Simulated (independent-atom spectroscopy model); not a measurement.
## AgMoH₄S₄N: X-ray fluorescence

Material: AgMoH₄S₄N, density 2.903 g/cm³ (from a DFT-relaxed cell). Calculated with the Sherman equation for a thick sample under monochromatic light: primary fluorescence only, ideal detector. Only a fixed set of main lines is modelled (Kα, Kβ; from Sc Lℓ, Lη, Lα, Lβ1-4,6,15, Lγ1-3; from Gd Mα and Mβ, which are rough), and Siegbahn partners within 80 eV are merged at their weighted mean. Lines under 1 keV or 0.3 % are left out.

Conditions: 12 keV photons, incidence 45°, take-off 45° from the surface.

```csv
energy (keV),assignment,relative intensity,depth (μm)
2.016,Mo Lℓ,0.97,2.7
2.120,Mo Lη,0.32,3.1
2.293,"Mo Lα1,2",34.5,3.7
2.307,"S Kα1,2",100.0,3.8
2.395,Mo Lβ1,13.5,4.1
2.464,"S Kβ1,3",7.2,4.4
2.467,"Mo Lβ3,4",6.7,4.4
2.518,"Mo Lβ2,15",0.65,2.1
2.634,Ag Lℓ,1.1,1.5
2.806,Ag Lη,0.41,1.8
2.831,"Mo Lγ2,3",0.43,1.8
2.984,"Ag Lα1,2",36.7,1.9
3.151,Ag Lβ1,17.1,2.2
3.223,"Ag Lβ3,4",7.4,2.3
3.256,Ag Lβ6,0.32,2.4
3.348,"Ag Lβ2,15",4.4,2.5
3.520,Ag Lγ1,1.6,2.2
3.747,"Ag Lγ2,3",1.3,2.3
```

The depth is the 1/e sampling depth of each line in this geometry.

No peak is listed for H, N: its lines are not excited, lie outside the range or fall under the cut.
